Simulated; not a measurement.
FeNi₃:
```cif
data_FeNi3
_chemical_formula_sum 'Fe1 Ni3'
_space_group_name_H-M_alt 'P 1'
_space_group_IT_number 1
_cell_length_a 3.51422
_cell_length_b 3.51422
_cell_length_c 3.51422
_cell_angle_alpha 90.000
_cell_angle_beta 90.000
_cell_angle_gamma 90.000
loop_
_space_group_symop_operation_xyz
  'x, y, z'
loop_
_atom_site_label
_atom_site_type_symbol
_atom_site_fract_x
_atom_site_fract_y
_atom_site_fract_z
_atom_site_occupancy
Fe1 Fe 0.00000 0.00000 0.00000 1
Ni1 Ni 0.00000 0.50000 0.50000 1
Ni2 Ni 0.50000 0.00000 0.50000 1
Ni3 Ni 0.50000 0.50000 0.00000 1
```
The run started spin-polarised and ended ferromagnetic.

Relaxed with r²SCAN.

Which orbitals make up the states near the Fermi level at the r²SCAN level (PAW)?

Within 0.5 eV of the Fermi level: Ni 3d 65 %, Fe 3d 21 %, Ni 4s 7 %. Projections are on Löwdin-orthogonalised atomic valence shells; empty p or d shells of many metals are not among them.

Tabulate the density of states.

States/eV per cell of 4 atoms, in 0.25 eV bins, energy from the Fermi level.

```csv
E (eV),total,Ni 3d,Fe 3d,Ni 4s
-7.85,0.44,0.01,0.01,0.30
-7.60,0.49,0.02,0.01,0.33
-7.35,0.55,0.03,0.02,0.36
-7.10,0.62,0.04,0.03,0.40
-6.85,0.66,0.06,0.04,0.40
-6.60,0.77,0.09,0.06,0.46
-6.35,0.97,0.15,0.12,0.54
-6.10,2.02,0.52,0.63,0.69
-5.85,2.75,0.79,1.05,0.70
-5.60,3.07,0.88,1.37,0.61
-5.35,3.20,1.19,1.36,0.45
-5.10,4.21,1.89,1.60,0.45
-4.85,6.24,2.67,2.77,0.49
-4.60,5.01,2.41,1.96,0.36
-4.35,4.44,2.22,1.54,0.37
-4.10,3.79,2.52,0.79,0.29
-3.85,6.25,4.52,1.18,0.30
-3.60,7.12,5.27,1.28,0.26
-3.35,9.99,7.84,1.62,0.21
-3.10,7.52,6.16,0.90,0.15
-2.85,7.97,6.41,1.06,0.14
-2.60,7.23,5.87,0.88,0.14
-2.35,7.24,5.96,0.78,0.16
-2.10,8.96,7.77,0.68,0.22
-1.85,10.35,8.78,1.08,0.19
-1.60,12.96,11.05,1.44,0.15
-1.35,9.17,7.82,0.89,0.15
-1.10,6.38,5.55,0.47,0.15
-0.85,4.37,3.62,0.34,0.17
-0.60,1.82,1.34,0.14,0.17
-0.35,1.53,1.10,0.11,0.16
-0.10,2.00,1.43,0.21,0.18
0.15,2.66,1.98,0.33,0.17
0.40,3.87,1.99,1.47,0.20
0.65,5.07,2.11,2.41,0.24
0.90,6.69,2.57,3.48,0.34
1.15,2.98,0.98,1.47,0.26
1.40,2.39,0.67,1.10,0.32
1.65,1.44,0.34,0.51,0.29
1.90,1.11,0.23,0.29,0.25
2.15,0.95,0.17,0.19,0.22
2.40,0.88,0.14,0.17,0.18
2.65,1.18,0.19,0.29,0.21
2.90,1.25,0.20,0.27,0.24
3.15,1.10,0.16,0.19,0.22
3.40,0.98,0.14,0.14,0.19
3.65,0.92,0.12,0.11,0.18
3.90,0.86,0.10,0.09,0.16
4.15,0.80,0.09,0.07,0.14
4.40,0.74,0.08,0.06,0.12
4.65,0.68,0.07,0.05,0.10
```

Space group Pm-3m (Cu3Au type). The r²SCAN relaxation kept the symmetry of its start. The final state is ferromagnetic, chosen from 5 collinear starts compared on coarse meshes (ties went to the first, and starts can fall back to one state), not a proven ground state. Textbook magnetic order: ferromagnetic. Other orbital occupations within this spin state were not tried. For itinerant 3d metals, meta-GGAs of the SCAN family and hybrids are commonly reported to give too large moments.

Potentials: the later of the program's two PAW sets.
